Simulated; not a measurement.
**Polymorphs of BaZnF₄**

Method: DFT PBE, scalar-relativistic, plane waves, PAW. All cells share a 420 eV cutoff and Γ-centred k meshes spaced at most about 0.3 Å⁻¹ (2π included). No spin polarisation.

Formation energies are uncorrected and refer to the elements' standard structures at the same level (F₂ as a molecule).

Temperature and zero-point effects are left out. Only the structures computed here compete, so a lower one can exist. Kohn–Sham gaps at this level usually fall short of measured ones.

Invented guesses and database cells were relaxed alike, and ends that match in structure were merged. ΔE counts from the first row. Coordination counts F atoms around Ba and Zn (those within 1.25 times the shortest such distance or 1.15 times the sum of covalent radii; a plus sign parts nearer from farther groups). The ends were matched against large subsets of the Crystallography Open Database and the Materials Project, so a missing match doesn't prove that a structure is unreported.

| # | reached from | type and space group | atoms | Å³/atom | coordination | ΔE (meV/atom) | gap on mesh (eV) | in databases |
| --- | --- | --- | --- | --- | --- | --- | --- | --- |
| 1 | a measured cell (COD) | Cmc2_1 (No. 36) | 12 | 15.7 | Ba 9, Zn 6 | 0 | 4.59 | COD |
| 2 | CeZrO4 type (P4/nbm) | P4/nbm (No. 125) | 12 | 17.1 | Ba 8, Zn 4 | 9 | 5.21 | no match |
| 3 | SrCrF4 type (I4/mcm) | I4/mcm (No. 140) | 12 | 17.0 | Ba 8, Zn 4 | 24 | 5.21 | no match |
| 4 | a relaxed cell, shaken at random and relaxed again | P2_1 (No. 4) | 12 | 16.9 | Ba 7+1, Zn 5 | 49 | 4.74 | no match |
| 5 | random cell | P4/mbm (No. 127) | 12 | 17.1 | Ba 8, Zn 4 | 71 | 4.47 | no match |
| 6 | LiAgF4 type (C2/m) | C2/m (No. 12) | 6 | 19.4 | Ba 6, Zn 4 | 115 | 4.23 | no match |
| 7 | VReO4 type (Cmmm) | Cmmm (No. 65) | 6 | 17.8 | Ba 6, Zn 2+4 | 137 | 4.45 | no match |

The lowest: Space group Cmc2_1 (No. 36), orthorhombic, a = 4.229 Å, b = 14.930 Å, c = 5.954 Å. Ba is surrounded by 8 F at 2.67–2.85 Å, 1 F at 3.09 Å, 2 F at 3.44–3.54 Å and 2 Zn at 3.58 Å; Zn has 6 F at 2.00–2.15 Å and 2 Ba at 3.58 Å; F on its first site is surrounded by 1 Zn at 2.04 Å, 1 F at 2.63 Å and 3 Ba at 2.67–2.72 Å; around F on its second site lie 1 Zn at 2.01 Å, 2 Ba at 2.67 Å, 8 F at 2.83–3.21 Å and 1 Ba at 3.09 Å; around F on its third site lie 1 Zn at 2.00 Å, 1 Zn at 2.15 Å, 1 F at 2.63 Å and 2 Ba at 2.85 Å; 1 more site not described. Its energy over the elements is −3.102 eV/atom. It is a structure that the Crystallography Open Database (COD) lists.

```
Ba Zn F
1.0
     2.11462   -7.46502    0.00000
     2.11462    7.46502    0.00000
     0.00000    0.00000    5.95424
Ba Zn F
2 2 8
Direct
  0.65044 0.34956 0.04482
  0.34956 0.65044 0.54482
  0.08528 0.91472 0.50067
  0.91472 0.08528 0.00067
  0.19831 0.80169 0.30669
  0.80169 0.19831 0.80669
  0.16372 0.83628 0.77402
  0.83628 0.16372 0.27402
  0.03157 0.96843 0.16504
  0.96843 0.03157 0.66504
  0.57854 0.42146 0.47816
  0.42146 0.57854 0.97816
```

The second: Space group P4/nbm (No. 125), tetragonal, a = 6.149 Å, c = 5.425 Å. Ba is surrounded by 8 F at 2.70 Å; Zn is surrounded by 4 F at 1.95 Å; F has 1 Zn at 1.95 Å and 2 Ba at 2.70 Å. Counting F atoms around Ba and Zn, the first has Ba 9, Zn 6 and the second has Ba 8, Zn 4. Cells relaxed within their symmetry can be saddle points. Some structure types and database cells were kept out of the candidates from the start, so a known form may be missing.
